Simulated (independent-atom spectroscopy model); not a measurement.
## X-ray reflectivity of Ti / SrTiO₃

Simulated: specular X-ray reflectivity by Parratt recursion with Névot-Croce roughness and Henke factors; no beam divergence or background; θ is the grazing angle of incidence, not 2θ. Photon energy 17479.3 eV; layers from the top.

```csv
layer,density (g/cm³),thickness (nm),roughness of its top (nm)
Ti,4.26,7.55,0.92
SrTiO₃,5.12,substrate,0.73
```

```
θ (°)  log₁₀ R
  0.1    -0.02
 0.15    -0.69
  0.2    -2.03
 0.25    -2.32
  0.3    -2.64
 0.35    -3.12
  0.4    -3.73
 0.45    -4.17
  0.5    -4.28
 0.55    -4.47
  0.6    -4.87
 0.65    -5.51
  0.7    -6.14
 0.75    -6.15
  0.8    -6.24
 0.85    -6.60
  0.9    -7.28
 0.95    -8.59
    1    -8.33
 1.05    -8.19
  1.1    -8.47
```

The reflectivity stays below one half from 0.15° on. Away from its ends the grid shows 1 minimum deeper than 0.02 in log₁₀ R, and log₁₀ R is -8.5 at 1.1°.
